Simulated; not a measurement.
MgSe (zinc blende, F-43m), a = b = c = 5.871 Å, α = β = γ = 90.00°; the cell used has 2 atoms.

This is the LDA-relaxed structure.

Question: All from LDA (plane waves, PAW), unless another level is named. Give the hole effective mass, band 1 of 3 at the edge.

Answer: 1.2 along [100], 14 along [110], 3.0 along [111] (mₑ).

Question: Predict the hole effective mass, band 3 of 3 at the edge.

Answer: 0.22 along [100], 0.19 along [110], 0.18 along [111] (mₑ).

Question: Predict the valence-band maximum.

Answer: at Γ.

The first step of the workflow began from a Materials Project structure, measured or hypothetical; the Crystallography Open Database copy checked does not list it. COD files the formula under space group No. 225. Its standing as an ambient phase is unchecked. The cell was relaxed with LDA under the symmetry of its start; its stability against distortions is not shown here. Scalar-relativistic: spin–orbit coupling is off unless named, which matters more the heavier the elements.

Potentials: the later of the program's two PAW sets.

Edges and masses are those of Kohn–Sham bands, whose gap is no quasiparticle gap.
